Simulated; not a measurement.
A starting guess for InSb:

```
CELL_PARAMETERS angstrom
      4.28495     0.00000     0.00000
      0.00000     4.28495     0.00000
      0.00000     0.00000     7.54497
ATOMIC_POSITIONS crystal
  In 0.00000 0.50000 0.00000
  In 0.50000 0.00000 0.50000
  Sb 0.00000 0.00000 0.25000
  Sb 0.00000 0.00000 0.75000
```

Question: What pressure does DFT-PBE with PAW potentials find here?

Answer: 3.0 GPa.

Question: Cell and atoms are relaxed under the start's symmetry. What changes?

Answer: The volume grows by 7.5 % and the energy changes by -26 meV/atom; space group P4_2/mmc. Structure at the end of this first relaxation, on a coarse k-mesh:
```
CELL_PARAMETERS angstrom
      4.34660     0.00000     0.00000
      0.00000     4.34660     0.00000
      0.00000     0.00000     7.87988
ATOMIC_POSITIONS crystal
  In 0.00000 0.50000 0.00000
  In 0.50000 0.00000 0.50000
  Sb 0.00000 0.00000 0.25000
  Sb 0.00000 0.00000 0.75000
```

A made-up cell: these elements were put on the sites of a structure type; neither database checked (COD, Materials Project) lists it. It is not the phase usual at ambient conditions (space group No. 216). Symmetry was held in the PBE relaxation; its stability against distortions is not shown here. Scalar-relativistic: spin–orbit coupling is off unless named, which matters more the heavier the elements.

Potentials: the later of the program's two PAW sets.
